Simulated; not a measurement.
## Pa: frozen-core PAW against all-electron methods

```
Pa
1.0
    -1.96479    1.96479    1.58405
     1.96479   -1.96479    1.58405
     1.96479    1.96479   -1.58405
Pa
1
Direct
  0.00000 0.00000 0.00000
```

Structure from Materials Project entry mp-62 (possibly hypothetical), not relaxed further.

Semilocal functionals without a Hubbard term describe localised f shells poorly; where the shell is localised, the real material differs.

Spin–orbit coupling is left out, though it moves levels of the heavy atoms by tenths of an eV or more.

Methods: DFT, LDA, PAW with the program's default frozen-core files, scalar-relativistic; DFT, LDA, all-electron PAW with datasets made for the crystal, scalar-relativistic; DFT, LDA, all-electron LAPW, scalar-relativistic.

For PAW: a Γ-centred 13×13×13 k mesh, Fermi–Dirac smearing of 0.05 eV, cutoff 420 eV, no spin polarisation; the PAW files were made with PBE, and the program remakes their frozen cores for this functional. The crystal-made all-electron datasets (AE datasets) take a cutoff of 300 eV at this cell. LAPW targets a basis error of 1 meV/atom. The runs share mesh, smearing and spin set-up. Plane-wave (PAW) pressures include the program's estimate of the Pulay term.

Stress and pressure are positive in compression.

Spin–orbit coupling is left out, which moves gradients at and beside heavy atoms by some per cent and at worst by a factor of two.

In a metal, gradients converge slowly with the k mesh: the values move by tens of per cent from one mesh to another, at times in sign, so only the comparison on one mesh counts.

Levels count from the Fermi level.

| quantity | PAW | AE datasets | LAPW |
| --- | --- | --- | --- |
| pressure (GPa) | -6.19 | -6.14 | -6.14 |
| stress xx (GPa) | -6.44 | -6.39 | -6.39 |
| stress zz (GPa) | -5.69 | -5.65 | -5.65 |
| highest filled level at Z (eV) | -1.695 | -1.699 | -1.699 |
| lowest empty level at Z (eV) | 0.428 | 0.429 | 0.429 |
| highest filled level at X (eV) | -0.516 | -0.518 | -0.518 |
| lowest empty level at X (eV) | 0.199 | 0.202 | 0.202 |
| highest filled level at P (eV) | -18.282 | -18.283 | -18.283 |
| lowest empty level at P (eV) | 0.019 | 0.017 | 0.017 |
| field gradient Vzz at Pa (10²¹ V/m²) | 22.67 | 22.10 | – |

PAW's pressure differs from the LAPW value by -0.04 GPa.

Run times: 3 timed runs behind this took 12 to 32 s of wall time each, on one thread (processor not recorded). The program was a development build.
